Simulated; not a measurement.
The start is a generated cell, SnSe built in the AFLOW prototype AB_oF8_69_a_b (B24, as in TlF). A full variable-cell relaxation at zero pressure is run with PBEsol (plane waves to 420 eV, PAW, scalar-relativistic). The first steps use a coarse 6×6×6 k-mesh.

Input geometry:
```
CELL_PARAMETERS angstrom
      0.00000     3.13665     3.47058
      2.95684     0.00000     3.47058
      2.95684     3.13665     0.00000
ATOMIC_POSITIONS crystal
  Sn 0.00000 0.00000 0.00000
  Se 0.50000 0.50000 0.50000
```

| Item | Result |
|---|---|
| Outcome | The space group goes from Fmmm (No. 69) to Fm-3m (No. 225); the end is rock salt type, with 2 atoms in the primitive cell |
| Energy released | 0.21 to 0.23 eV/atom (the two k-meshes of the run give this range) |
| Volume change | -18.2 %, from 32.19 to 26.32 Å³/atom |
| Band gap at the end | no clear gap: the sampled points leave 0.17 eV away from the symmetry points, which may be a band crossing missed between them |
| Optimiser moves | 8 |

It ends as:

Space group Fm-3m (No. 225); a = b = c = 5.949 Å, α = β = γ = 90.00°

```tsv
atom	site	symmetry	x	y	z
Sn	4a	m-3m	0.0000	0.0000	0.0000
Se	4b	m-3m	0.5000	0.5000	0.5000
```
(The calculation used a cell of 2 atoms; values per cell refer to that cell.)

Final values are on a 10×10×10 k-mesh of the relaxed cell. No spin polarisation in the result.

The run could not lose the symmetry of its start.

All atoms sit on sites fixed by symmetry, so only the cell could relax.

The first start was generated by placing the elements on the sites of a structure type. A measured structure of SnSe has the same space group, Fm-3m (No. 225); the sites were not compared with it. Another known form has space group No. 62.
